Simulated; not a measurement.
Relaxed-ion elastic tensor of GaN (rock salt, Fm-3m) in GPa (Voigt order), the unnamed program at the PBE level (PAW); density 7.15 g/cm³, 9.72 Å³ per atom.

```csv
,1,2,3,4,5,6
1,316,157,157,0.0,0.0,0.0
2,157,316,157,0.0,0.0,0.0
3,157,157,316,0.0,0.0,0.0
4,0.0,0.0,0.0,205,0.0,0.0
5,0.0,0.0,0.0,0.0,205,0.0
6,0.0,0.0,0.0,0.0,0.0,205
```

Problem. Is the crystal mechanically stable?

Solution. Yes: the smallest eigenvalue of C is 159 GPa.

Problem. Work out the Voigt, Reuss and Hill averages.

Solution. K_V = 210, K_R = 210, K_H = 210; G_V = 155, G_R = 126, G_H = 140 GPa.

Problem. Give Young's modulus, Poisson's ratio, Pugh's ratio and the universal anisotropy index.

Solution. E = 9KG/(3K + G) = 344 GPa; ν = 0.23; K/G = 1.49 (brittle by the Pugh limit of 1.75); A_U = 5G_V/G_R + K_V/K_R − 6 = 1.16.

Problem. Estimate the sound speeds and the Debye temperature.

Solution. v_l = √((K + 4G/3)/ρ) = 7450 m/s, v_t = √(G/ρ) = 4430 m/s, mean 4910 m/s; Θ = (h/k)(3n/4πV)^(1/3) v_m = 684 K.

Problem. Give the Zener ratio and Young's modulus along [100], [110] and [111].

Solution. A = 2C44/(C11 − C12) = 2.58; 1/E = S11 − 2(S11 − S12 − S44/2)Γ with Γ = 0, 1/4, 1/3 gives 212, 358, 465 GPa.

Problem. Solve the Christoffel equation for the three sound speeds along [100], [110], [111].

Solution. Eigenvalues of C_ijkl n_j n_l equal ρv². In km/s, slowest first: [100] 5.36, 5.36, 6.65; [110] 3.33, 5.36, 7.86; [111] 4.12, 4.12, 8.22.

This is a known high-pressure phase of the composition, computed here at zero pressure and temperature. The cell was relaxed with PBE under the symmetry of its start; phonons on a q-mesh show no instability.

Potentials: the later of the program's two PAW sets.
